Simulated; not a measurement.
RuPtN₂ in space group R-3m (No. 166; Ru on 3b, Pt on 3a, N on 6c), PBEsol in a plane-wave PAW code, all energies at zero smearing, with the estimated change up to a 700 eV cutoff added, with one set of potentials and settings (totals compare only within such a set). Cell of 4 atoms (1 Ru, 1 Pt, 2 N): -18956.090 eV.

| element | reference phase | E (eV/atom) |
|---|---|---|
| Ru | P6_3/mmc, 2 atoms in the cell | -5816.5026 |
| Pt | Fm-3m, 1 atoms in the cell | -12383.8180 |
| N | P2_13, 8 atoms in the cell | -378.4882 |

Formation energy per atom, worked out: (-18956.090 − 1×(-5816.5026) − 1×(-12383.8180) − 2×(-378.4882))/4 = 0.302 eV/atom (29 kJ per mol of atoms), at 0 K, without zero-point energy or fitted corrections.

The start of the workflow was typed in or built on a structure type; neither database checked (COD, Materials Project) lists it. Whether it is the stable phase at ambient conditions was not checked. The PBEsol relaxation kept the symmetry of its start; whether a distortion lowers the energy is not shown. The workflow began spin-polarised and lost its moments. Its formation energy is positive at this level, so the cell may be metastable or incomplete. The references are the lowest solids computed at this level, not always the standard phases (solids in place of the gases). Spin–orbit coupling is left out wherever it is not named.

Potentials: the later of the program's two PAW sets.
